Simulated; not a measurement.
Data:

ZnO:
```cif
data_OZn
_chemical_formula_sum 'Zn1 O1'
_space_group_name_H-M_alt 'P 1'
_space_group_IT_number 1
_cell_length_a 3.01576
_cell_length_b 3.01576
_cell_length_c 3.01576
_cell_angle_alpha 60.000
_cell_angle_beta 60.000
_cell_angle_gamma 60.000
loop_
_space_group_symop_operation_xyz
  'x, y, z'
loop_
_atom_site_label
_atom_site_type_symbol
_atom_site_fract_x
_atom_site_fract_y
_atom_site_fract_z
_atom_site_occupancy
Zn1 Zn 0.50000 0.50000 0.50000 1
O1 O 0.00000 0.00000 0.00000 1
```

This is the PBEsol-relaxed structure.

All from PBEsol in a plane-wave PAW code, unless another level is named. Estimate the Young's modulus.

185 GPa.

What about the zero-point energy?

48.0 meV/atom.

Give the highest zone-centre frequency (without LO–TO term).

232 cm^-1.

Space group Fm-3m (rock salt). This is a known high-pressure phase of the composition, computed here at zero pressure and temperature. The cell was relaxed with PBEsol under the symmetry of its start; phonons on a q-mesh show no instability.

Potentials: the later of the program's two PAW sets.
